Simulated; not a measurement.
**Question.** Each is relaxed and computed with DFT-LDA with PAW potentials. Which is the only one with a gap?
A. BN, P6_422 (B on 3d, N on 3c)
B. ZrB2, P6/mmm (Zr on 1a, B on 2d)
C. Be2B, fluorite or antifluorite type
D. HfB, rock salt

**Answer.** A, BN, P6_422 (B on 3d, N on 3c). BN: gap 3.65 eV (indirect); HfB: metal; Be2B: metal; ZrB2: metal. Typed or built starts, not in the databases checked: BN, P6_422 (B on 3d, N on 3c). Not the usual ambient phase: BN, P6_422 (B on 3d, N on 3c). Standing as an ambient phase not checked: HfB, rock salt; Be2B, fluorite or antifluorite type. All cells were relaxed under the symmetry of their starts (and spin orders); stability against distortions was not tested throughout. Rows with no word on spin ran without spin polarisation. Scalar-relativistic: spin–orbit coupling is off unless named, which matters more the heavier the elements.

Potentials: the later of the program's two PAW sets.
